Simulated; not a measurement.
**IrRhN$_{2}$: computed property card**

IrRhN2:
```yaml
crystal:
  lattice:
    - [1.43131, 0.82637, 6.27511]
    - [-1.43131, 0.82637, 6.27511]
    - [0.00000, -1.65274, 6.27511]
  atoms:
    - { symbol: Ir, position: [0.50000, 0.50000, 0.50000] }
    - { symbol: Rh, position: [0.00000, 0.00000, 0.00000] }
    - { symbol: N, position: [0.89802, 0.89802, 0.89802] }
    - { symbol: N, position: [0.10198, 0.10198, 0.10198] }
```

Space group R-3m (No. 166); conventional cell a = b = 2.863 Å, c = 18.825 Å, α = β = 90.00°, γ = 120.00°.

Method: the unnamed program at the PBEsol level (PAW). Geometry: relaxed at this level of theory. Other levels are named where they apply.

### Cell and energy

```
Item                                                         Result
-----------------------------------------------------  ------------
Volume per atom                                            11.13 Å³
Density                                                 12.05 g/cm³
Formation energy from the elements (no fitted shifts)  0.60 eV/atom
```

### Electronic structure

```
Item                                                                        Result
------------------------------------  --------------------------------------------
Electronic character                                             metallic (no gap)
Density of states at the Fermi level  0.86 states/eV per atom (mean over ±0.08 eV)
```

### Magnetism

```
Item                                              Result
--------------  ----------------------------------------
Magnetic order  non-magnetic (starting moments vanished)
```

### Mechanics

```
Quantity                             Result
----------------------------------  -------
Bulk modulus (Birch–Murnaghan fit)  215 GPa
Pressure derivative B′                  5.5
```

### Phonons

```
Property                                        Value
-----------------------------  ----------------------
Highest zone-centre frequency               714 cm^-1
Zone-centre stability          no imaginary mode at Γ
```

The start of the workflow was typed in or built on a structure type; neither database checked (COD, Materials Project) lists it. Whether it is the stable phase at ambient conditions was not checked. The cell keeps a stress of up to 0.3 GPa. The PBEsol relaxation kept the symmetry of its start. The workflow began spin-polarised and lost its moments. Its formation energy is positive at this level, so the cell may be metastable or incomplete. As this level gives no gap, phonon frequencies hold no LO–TO term and depend on the k-mesh and smearing (Fermi–Dirac, 0.1 eV here). The references are the lowest solids computed at this level, not always the standard phases (solids in place of the gases). Spin–orbit coupling is left out wherever it is not named.

Potentials: the earlier of the program's two PAW sets. The files were generated under PBE; for other functionals the program regenerates the frozen cores, and for LDA and PBEsol the local potential too.
